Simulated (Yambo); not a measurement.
Yambo run on InGaP2 (space group R3m, No. 160). The wavefunctions come from this Quantum ESPRESSO step (PBE, PseudoDojo stringent norm-conserving files, scalar-relativistic):

```
&CONTROL
  calculation = 'nscf'
  pseudo_dir = './pseudo'
  outdir = './out'
/
&SYSTEM
  ibrav = 0
  nat = 4
  ntyp = 3
  ecutwfc = 114.0
  ecutrho = 456.0
  occupations = 'fixed'
  force_symmorphic = .true.
  nbnd = 269
/
&ELECTRONS
  conv_thr = 4e-09
  diago_full_acc = .true.
  diago_thr_init = 1e-08
/
ATOMIC_SPECIES
P 30.9738 P.upf
Ga 69.7230 Ga.upf
In 114.8180 In.upf
CELL_PARAMETERS angstrom
  2.001341810383   1.155475232965   6.556446810000
 -2.001341810383   1.155475232965   6.556446810000
 -0.000000000000  -2.310950465930   6.556446810000
ATOMIC_POSITIONS crystal
P   0.880618372000   0.880618372000   0.880618372000
P   0.370051394200   0.370051394200   0.370051394200
Ga   0.000010560100   0.000010560100   0.000010560100
In   0.499335673600   0.499335673600   0.499335673600
K_POINTS automatic
4 4 4 0 0 0
```

Yambo input:

```
rim_cut
gw0
dyson
el_el_corr
HF_and_locXC
ppa
em1d
RandQpts= 1000000
RandGvec= 1 Ry
EXXRLvcs= 114 Ry
VXCRLvcs= 456 Ry
Chimod= "HARTREE"
% BndsRnXp
 9 | 268 |
%
NGsBlkXp= 12 Ry
% LongDrXp
 1.0 | 1.0 | 1.0 |
%
PPAPntXp= 27.2114 eV
% GbndRnge
 1 | 268 |
%
GTermKind= "BG"
DysSolver= "n"
ExtendOut
% QPkrange
 1 | 1 | 26 | 27 |
 3 | 3 | 26 | 27 |
 7 | 7 | 26 | 27 |
 13 | 13 | 26 | 27 |
%
```

k points by index: 1 = Γ, 3 = L, 7 = F, 13 = Z.

Table of the .qp output:

```
#    K-point    Band    Eo [eV]    E [eV]    E-Eo [eV]    Vxc [eV]    Vnlxc [eV]    Sc|Eo [eV]    Sc|E [eV]    dSc/dw|Eo [eV]    Re(Z)    Im(Z)
#
    1    26    0.000000    -0.708445    -0.708445    -13.03479    -14.85907    0.916171    1.115836    -7.668270    0.780148    -0.001458
    1    27    0.722931    0.776354    0.053422    -12.28834    -8.500852    -3.719933    -3.734062    -7.183592    0.791142    -0.001407
    3    26    -1.662643    -2.429685    -0.767042    -11.94488    -14.46047    1.527519    1.748544    -7.839883    0.776328    -0.001554
    3    27    1.962088    1.939132    -0.022956    -10.54217    -6.546073    -4.024865    -4.019049    -6.930124    0.797015    -0.001438
    7    26    -1.048589    -1.788109    -0.739521    -12.43140    -14.64374    1.262197    1.472821    -7.749087    0.778344    -0.001505
    7    27    1.276681    1.287928    0.011247    -11.08010    -7.257652    -3.808332    -3.811202    -6.877419    0.798247    -0.001402
    13    26    -0.384987    -1.096952    -0.711965    -12.69451    -14.68989    1.082172    1.283415    -7.690585    0.779649    -0.001481
    13    27    1.217037    1.293693    0.076656    -11.80564    -7.786351    -3.922387    -3.942628    -7.174657    0.791347    -0.001436
```
(The two width columns are left out.) Convergence of these settings isn't established.

Spin-orbit coupling is not included.

Geometry relaxed with PBEsol.

The structure is a Materials Project entry; no match was found in the copy of COD used, and its stability was not checked.
